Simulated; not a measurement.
SnSe (rock salt)

```
CELL_PARAMETERS angstrom
      2.10369     1.21457     3.43456
     -2.10369     1.21457     3.43456
      0.00000    -2.42913     3.43456
ATOMIC_POSITIONS crystal
  Sn 0.50000 0.50000 0.50000
  Se 0.00000 0.00000 0.00000
```

Equation-of-state scan: isotropic scaling of the cell above, V₀ being its volume. Symmetry pins the atoms to their sites.

Level of theory: PBEsol (plane waves to 420 eV, PAW, scalar-relativistic). k mesh 10×10×10 (Γ-centred), Fermi-Dirac smearing 0.05 eV. Energies are smeared free energies. Compression counts positive. SnSe was relaxed with its symmetry unable to fall. The relaxation of SnSe began in P3_121 and ended in this group. This is one of several known forms of SnSe; the measured ambient cells at hand have space group No. 62. ΔE is measured from the relaxed starting cell.

```json
[
 {"V (Å³/atom)": "24.747", "ΔE (meV/atom)": "withheld"},
 {"V (Å³/atom)": "25.063", "ΔE (meV/atom)": "11.5"},
 {"V (Å³/atom)": "25.379", "ΔE (meV/atom)": "6.3"},
 {"V (Å³/atom)": "25.695", "ΔE (meV/atom)": "2.7"},
 {"V (Å³/atom)": "26.011", "ΔE (meV/atom)": "0.7"},
 {"V (Å³/atom)": "26.327", "ΔE (meV/atom)": "0.0"},
 {"V (Å³/atom)": "26.643", "ΔE (meV/atom)": "0.7"},
 {"V (Å³/atom)": "26.959", "ΔE (meV/atom)": "2.5"},
 {"V (Å³/atom)": "27.274", "ΔE (meV/atom)": "5.6"},
 {"V (Å³/atom)": "27.590", "ΔE (meV/atom)": "9.8"},
 {"V (Å³/atom)": "27.906", "ΔE (meV/atom)": "14.9"}
]
```

Question: Fit a third-order Birch-Murnaghan form (E₀, V₀, B₀, B₀′ free) to the given rows and predict ΔE at V = 24.747.

Answer: Least squares on the 10 given rows: ΔE = E₀ + (9V₀B₀/16)·y²·[2 + (B₀′ − 4)y], y = (V₀/V)^(2/3) − 1, with V₀ = 26.323 Å³/atom, B₀ = 55.83 GPa (160.2 GPa = 1 eV/Å³; the term in eV is multiplied by 1000), B₀′ = 4.42, E₀ = 0.00 meV/atom; root-mean-square residual 0.03 meV/atom. At 24.747 the fit gives 18.4 meV/atom; the calculation gives 18.3 meV/atom, so the extrapolation is off by 0.1 (+0.5 %). For the pressure the fit gives 3.95 GPa against the computed 3.93 GPa.

(Under strain, the slope of the energy per volume gives the stress and its curvature an elastic modulus.)
